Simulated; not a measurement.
RaTe, relaxed from a CuPt-type start to space group Fm-3m (read at 0.02 Å)

Method: PBEsol, scalar-relativistic; no spin polarisation; PAW, 600 eV, Γ-centred 6×6×6 mesh, 0.05 eV Gaussian smearing. The datasets are the program's generated set soft_2.

```
Ra Te
1.0
     2.52468    1.45763    4.12622
    -2.52468    1.45763    4.12622
     0.00000   -2.91525    4.12622
Ra Te
1 1
Direct
  0.50000 0.50000 0.50000
  0.00000 0.00000 0.00000
```

This is a trial structure: the heavier alkaline earths' oxides and chalcogenides take the rock-salt structure.

Cell and atoms are those of this level's equilibrium.

Elastic constants come from the stress of slightly strained cells with relaxed atoms, in GPa, Voigt order xx, yy, zz, yz, xz, xy in the Cartesian frame of the vectors above. The crystal is cubic, but these axes aren't its cube axes, so the tensor shows more than three constants.

```
 50.5  16.1  23.7 -10.7   0.0   0.0
 16.1  50.5  23.7  10.7   0.0   0.0
 23.7  23.7  43.0   0.0   0.0   0.0
-10.7  10.7   0.0  24.7   0.0   0.0
  0.0   0.0   0.0   0.0  24.7 -10.7
  0.0   0.0   0.0   0.0 -10.7  17.2
```

Problem. Work out the Voigt, Reuss and Hill moduli.

Solution. Voigt: K = (C11 + C22 + C33 + 2(C12 + C13 + C23))/9 = 30 GPa, G = (C11 + C22 + C33 − C12 − C13 − C23 + 3(C44 + C55 + C66))/15 = 18.7 GPa. Reuss, from the compliances S = C⁻¹: K = 30 GPa, G = 13.4 GPa. Hill means: K = 30 GPa, G = 16.0 GPa.

Problem. And Young's modulus, Poisson's ratio, Pugh's ratio and the anisotropy?

Solution. E = 9KG/(3K + G) = 41 GPa, ν = (3K − 2G)/(6K + 2G) = 0.27, K/G = 1.88 (over the 1.75 that Pugh's rule, made for metals, takes as the line between brittle and ductile), universal anisotropy index 5G_V/G_R + K_V/K_R − 6 = 2.0. The eigenvalues of C are 9.6, 13.7, 19.3, 32, 45, 90 GPa, all positive.

Problem. What sound velocities and Debye temperature follow for a polycrystal?

Solution. With a density of 6.445 g/cm³ (mean mass 176.8 u, 45.55 Å³/atom), K = 30.1 and G = 16.05 GPa from the unrounded constants, v_l = √((K + 4G/3)/ρ) = 2830 m/s and v_t = √(G/ρ) = 1580 m/s. The mean [(1/v_l³ + 2/v_t³)/3]^(−1/3) is 1760 m/s, and θ_D = (ħ/k_B)(6π²/V)^(1/3) v_m ≈ 146 K, with V the volume an atom. This is the low-temperature, elastic estimate.

The equation of state, an independent route, gives B0 = 30 GPa, against 30 GPa here.

Run time: 12 s on 4 threads of INTEL(R) XEON(R) PLATINUM 8581C CPU @ 2.30GHz (Emerald Rapids), on a shared host, peak memory 0.83 GiB.

 Spin–orbit coupling, which matters for such heavy elements, is left out.
